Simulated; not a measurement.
SnSe in space group Cmcm (No. 63; Sn on 4c, Se on 4c) under volume change, the unnamed program at the PBE level (PAW), shape and atoms relaxed at each volume.

```csv
V (Å³/atom),E − E(relaxed) (meV/atom),P (GPa)
25.230,23.5,3.53
26.062,9.3,2.01
26.893,[?],[?]
27.725,0.0,0.00
28.557,1.6,-0.58
29.389,[?],[?]
30.220,10.3,-0.98
```

Question: Fill in the missing entries.

Answer: 
- 26.893, E − E(relaxed) (meV/atom): 2.1
- 26.893, P (GPa): 0.84
- 29.389, E − E(relaxed) (meV/atom): 5.4
- 29.389, P (GPa): -0.89

Question: What does a third-order Birch–Murnaghan fit give for V₀, B₀ and B′?

Answer: V₀ = 27.73 Å³/atom, B₀ = 22.0 GPa, B′ = 12.6.

This is a known high-temperature phase of the composition, computed here at zero pressure and temperature. The cell was relaxed with PBE under the symmetry of its start; whether a distortion lowers the energy is not shown. A crystal of weakly bound layers computed without a dispersion correction: the cell and the soft elastic constants depend strongly on that. Spin–orbit coupling is left out wherever it is not named.

Potentials: the later of the program's two PAW sets.
